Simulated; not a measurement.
Relaxed SrSnO₃ (cubic perovskite):

```
SrSnO3
1.0
    4.06001     0.00000     0.00000
    0.00000     4.06001     0.00000
    0.00000     0.00000     4.06001
Sr Sn O
1 1 3
Direct
  0.50000   0.50000   0.50000
  0.00000   0.00000   0.00000
  0.50000   0.00000   0.00000
  0.00000   0.50000   0.00000
  0.00000   0.00000   0.50000
```

In this cell atom 3 (O, nearest neighbour Sn at 2.030 Å; its periodic images, 4.1 Å or more away, move with it) is moved by s along Cartesian [110], unit vector (0.707, 0.707, 0.000); all other atoms and the cell stay fixed.

Computed with r2SCAN (plane waves to 500 eV, PAW, scalar-relativistic). k mesh 7×7×7 (Γ-centred), Fermi-Dirac smearing 0.05 eV. The energy includes the smearing's −TS. SrSnO3 was relaxed with its symmetry unable to fall. This is one of several known forms of SrSnO3; the measured ambient cells at hand have space group No. 62. The zero of ΔE is the undisplaced structure.

| s (Å) | ΔE (meV/cell) |
|---|---|
| -0.410 | 1306 |
| -0.328 | 816 |
| -0.246 | withheld |
| -0.164 | 197 |
| -0.082 | 49 |
| 0.000 | 0 |
| 0.082 | 49 |
| 0.164 | 197 |
| 0.246 | withheld |
| 0.328 | 816 |
| 0.410 | 1306 |

Task: Fit an even polynomial form (powers 2, 4) to the given rows and predict ΔE at s = 0.246.

Result: Least squares on the 9 given rows: ΔE = (7252)·s² + (3076)·s⁴, in meV/cell with s in Å; root-mean-square residual 0.2 meV/cell. At 0.246 the fit gives 450 meV/cell; the calculation gives 450 meV/cell, the same to the digits shown. The quadratic term alone would give 439 meV/cell.

(A displaced cell: forces are minus the slopes of the energy, force constants its curvatures, and phonons follow from these.)
